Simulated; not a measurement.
Given:

AgI:
```cif
data_Ag4I4
_chemical_formula_sum 'Ag4 I4'
_space_group_name_H-M_alt 'P63mc'
_space_group_IT_number 186
_space_group_name_Hall 'P 6c -2c'
_cell_length_a 4.47283
_cell_length_b 4.47283
_cell_length_c 14.96926
_cell_angle_alpha 90.000
_cell_angle_beta 90.000
_cell_angle_gamma 120.000
loop_
_atom_site_label
_atom_site_type_symbol
_atom_site_symmetry_multiplicity
_atom_site_Wyckoff_symbol
_atom_site_fract_x
_atom_site_fract_y
_atom_site_fract_z
_atom_site_occupancy
Ag1 Ag 2 a 0.00000 0.00000 0.32295 1
Ag2 Ag 2 b 0.66667 0.33333 0.42712 1
I1 I 2 a 0.00000 0.00000 0.01449 1
I2 I 2 b 0.66667 0.33333 0.23544 1
```

This is the r²SCAN+D4-relaxed structure.

**Question.** All from plane-wave PAW r²SCAN+D4, unless another level is named. Predict the HSE06 gap on the r²SCAN+D4 cell.

**Answer.** 2.57 eV.

**Question.** Give the electron effective mass with spin–orbit coupling.

**Answer.** 0.20, 0.28, 0.28 mₑ (principal values).

**Question.** Next, the hole effective mass with spin–orbit coupling?

**Answer.** 0.40, 0.40, 1.9 mₑ (principal values).

Space group P6_3mc. The workflow started from a Materials Project entry (that database holds measured and hypothetical structures alike). Its sites differ from those of the usual phase in this space group: another stacking or structure type. The r²SCAN+D4 relaxation kept the symmetry of its start; its stability against distortions is not shown here. The run is not spin-polarised. Spin–orbit coupling is left out wherever it is not named.

Potentials: the later of the program's two PAW sets.
